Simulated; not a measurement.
In DFT-r²SCAN with PAW potentials, BPO4 in the tetragonal phase (I-4; B on 2d, P on 2a, O on 8g) relaxes to a = 4.352 Å, c = 6.660 Å. B has 4 nearest neighbours from 1.46 Å (tetrahedral); P has 4 nearest neighbours from 1.53 Å (tetrahedral); O has 2 nearest neighbours from 1.46 Å (bent). Against the elements it lies at -2.45 eV/atom, with no fitted shifts.

It is gapped at this level: 8.26 eV (indirect). The valence maximum lies at M and the conduction minimum at Γ.

The workflow started from a Materials Project entry (that database holds measured and hypothetical structures alike); the Crystallography Open Database files this formula in space group No. 82, but the cells were not matched. Its standing as an ambient phase is unchecked. The cell was relaxed with r²SCAN under the symmetry of its start; whether a distortion lowers the energy is not shown. The references are the lowest solids computed at this level, not always the standard phases (solids in place of the gases).

Potentials: the later of the program's two PAW sets.
